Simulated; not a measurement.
Ti2CFH:
```xyz
5
Lattice="3.0402 0.0000 0.0000 -1.5201 2.6329 0.0000 0.0000 0.0000 35.0000" Properties=species:S:1:pos:R:3 pbc="T T F"
H      0.0000     0.0000    15.2405
Ti     0.0000     1.7553    16.2119
C      1.5201     0.8776    17.3785
Ti     0.0000     0.0000    18.5105
F      0.0000     1.7553    19.7595
```
Free-standing layer in the xy plane with vacuum along z and no interaction between images.

Relaxed with PBE. Special points in fractions of this cell's reciprocal vectors: Γ (0.000, 0.000, 0.000); M (0.500, 0.000, 0.000); K (0.333, 0.333, 0.000).

Problem. List the band energies nearest the Fermi level at these points for the unnamed program at the PBE level (PAW).

Solution. In eV from the Fermi level; about four levels below and three above (degenerate sets whole), none deeper than 8.9 eV; points with the same levels are listed once.

```json
[
 {"k": "Γ", "below": "-5.83 -3.07 -2.78 -2.78", "above": "0.04 0.07 0.07"},
 {"k": "M", "below": "-4.10 -3.28 -2.98 -1.77", "above": "1.68 1.75 1.90"},
 {"k": "K", "below": "-4.35 -4.11 -3.36 -0.23", "above": "1.11 1.22 1.37"}
]
```

Space group P3m1 (Janus MXene-type). The layer was typed in or built on a layer type; whether it exists free-standing was not checked. The PBE relaxation kept the symmetry of its start; whether a distortion lowers the energy is not shown. No spin polarisation was allowed. Without spin polarisation and U, an open-shell compound can come out a false metal.

Potentials: the later of the program's two PAW sets.
